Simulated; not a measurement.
AlN:
```
CELL_PARAMETERS angstrom
      3.10664     0.00000     0.00000
     -1.55332     2.69043     0.00000
      0.00000     0.00000     4.97863
ATOMIC_POSITIONS crystal
  Al 0.66667 0.33333 0.00341
  Al 0.33333 0.66667 0.50341
  N  0.66667 0.33333 0.62179
  N  0.33333 0.66667 0.12179
```

Relaxed with r²SCAN. Special points in fractions of this cell's reciprocal vectors: Γ (0.000, 0.000, 0.000); M (0.500, 0.000, 0.000); K (0.333, 0.333, 0.000); A (0.000, 0.000, 0.500); L (0.500, 0.000, 0.500); H (0.333, 0.333, 0.500).

Task: List the band energies nearest the valence-band maximum at these points for r²SCAN in a plane-wave PAW code.

Result: In eV from the valence-band maximum; about four levels below and three above (degenerate sets whole), none deeper than 8.9 eV; points with the same levels are listed once.

```tsv
k	below	above
Γ	-0.89 -0.89 -0.22 -0.22 0.00	4.88 7.53 11.60
M	-3.39 -2.14 -1.77 -0.71	6.45 6.57 9.03
K	-3.80 -3.80 -2.52 -2.41 -2.41	5.70 9.15 10.57 10.57
A	-0.56 -0.56 -0.56 -0.56	7.23 7.23 11.32 11.32
L	-1.50 -1.50 -1.39 -1.39	6.00 6.00 10.16 10.16
H	-3.92 -3.92 -0.81 -0.81	8.15 8.15 8.64 8.64
```

Space group P6_3mc (wurtzite). Symmetry was held in the r²SCAN relaxation.

Potentials: the later of the program's two PAW sets. The files were generated under PBE; for other functionals the program regenerates the frozen cores, and for LDA and PBEsol the local potential too.
